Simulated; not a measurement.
## ReS3 and its competing phases

Level of theory: DFT PBE, scalar-relativistic, plane waves, PAW. All cells share a 420 eV cutoff and Γ-centred k meshes spaced at most about 0.3 Å⁻¹ (about 0.25 or finer for metals, 2π included). No spin polarisation.

The zero of energy is the elements' standard structures at the same level; no fitted shifts are applied.

All energies are static (0 K, no zero-point motion). No dispersion correction is applied, so the spacing and binding between layers, chains or molecules are poorly described (ReS3 P6_3/mmc, ReS2 P-1). These runs have no spin–orbit coupling, which can matter for Re. The reference form of S is held partly by dispersion forces, which this level lacks.

The competitors are the elements and 1 reference phase of this chemical system (from databases or known types: ReS2), relaxed at the same level; other known phases may be missing.

The candidate was reached from: Dy3Lu type (P6_3/mmc).

```cif
data_structure
_symmetry_space_group_name_H-M 'P6_3/mmc'
_symmetry_Int_Tables_number 194
_cell_length_a 9.8477
_cell_length_b 9.8477
_cell_length_c 2.8600
_cell_angle_alpha 90.000
_cell_angle_beta 90.000
_cell_angle_gamma 120.000
_cell_volume 240.20
loop_
_atom_site_label
_atom_site_type_symbol
_atom_site_symmetry_multiplicity
_atom_site_Wyckoff_symbol
_atom_site_fract_x
_atom_site_fract_y
_atom_site_fract_z
_atom_site_occupancy
Re1 Re 2 d 0.33333 0.66667 0.75000 1
S1 S 6 h 0.22426 0.44852 0.25000 1
```

Q: Where does it stand against these competitors?

A: Not stable. Its formation energy is -0.111 eV/atom. The lowest competing mixture at this composition is this:

```csv
phase,space group,source,share of atoms,ΔE_f (eV/atom)
S,-,element,0.2500,-0.0011
ReS2,P-1 (No. 2),Materials Project,0.7500,-0.585
```

The lowest database cell of S (-0.0011) lies slightly below the reference, hence the non-zero entry.

The mixture lies at -0.439 eV/atom, and the candidate lies 0.33 eV/atom above it. The candidate matches no cell in the subsets of the Crystallography Open Database and the Materials Project at hand. A phase this far over the hull is unlikely to be made.
